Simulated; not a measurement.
The relaxed structure here is a generated cell of Si2Rh: the first start was made by placing the elements on the sites of a structure type, and the end was not matched to a known phase here, so it may be hypothetical.

The end point of a relaxation of Si2Rh. Calculation: r2SCAN (plane waves to 500 eV, PAW, scalar-relativistic).

```cif
data_Rh4Si8
_chemical_formula_sum 'Rh4 Si8'
_space_group_name_H-M_alt 'P 1'
_space_group_IT_number 1
_cell_length_a 5.80363
_cell_length_b 5.80363
_cell_length_c 5.80363
_cell_angle_alpha 90.000
_cell_angle_beta 90.000
_cell_angle_gamma 90.000
loop_
_space_group_symop_operation_xyz
  'x, y, z'
loop_
_atom_site_label
_atom_site_type_symbol
_atom_site_fract_x
_atom_site_fract_y
_atom_site_fract_z
_atom_site_occupancy
Rh1 Rh 0.00000 0.00000 0.00000 1
Rh2 Rh 0.50000 0.50000 0.00000 1
Rh3 Rh 0.00000 0.50000 0.50000 1
Rh4 Rh 0.50000 0.00000 0.50000 1
Si1 Si 0.37794 0.37794 0.37794 1
Si2 Si 0.87794 0.12206 0.62206 1
Si3 Si 0.62206 0.87794 0.12206 1
Si4 Si 0.12206 0.62206 0.87794 1
Si5 Si 0.62206 0.62206 0.62206 1
Si6 Si 0.12206 0.87794 0.37794 1
Si7 Si 0.37794 0.12206 0.87794 1
Si8 Si 0.87794 0.37794 0.12206 1
```

Question: Determine the symmetry and give the standard cell with its independent sites.

Answer: Space group Pa-3 (No. 205); a = b = c = 5.8036 Å, α = β = γ = 90.00°

| atom | site | symmetry | x | y | z |
|---|---|---|---|---|---|
| Rh | 4a | .-3. | 0.0000 | 0.0000 | 0.0000 |
| Si | 8c | .3. | 0.3779 | 0.3779 | 0.3779 |

Question: Give the shortest distances between elements (the closest pairs, up to four, under 3.6 Å).

Answer: Rh–Si 2.41 Å; Si–Si 2.45 Å.

Volume per atom: 16.29 Å³
Density: 5.41 g/cm³
Band gap: zero (metallic)
Density of states at the Fermi level: about 0.72 states/eV/atom (0.05 eV Fermi–Dirac broadening, 7×7×7 k-mesh)

The final calculation was run without spin polarisation, so it does not test for magnetism.

The run could not lose the symmetry of its start: the end is stationary, and may be a saddle point rather than a minimum.
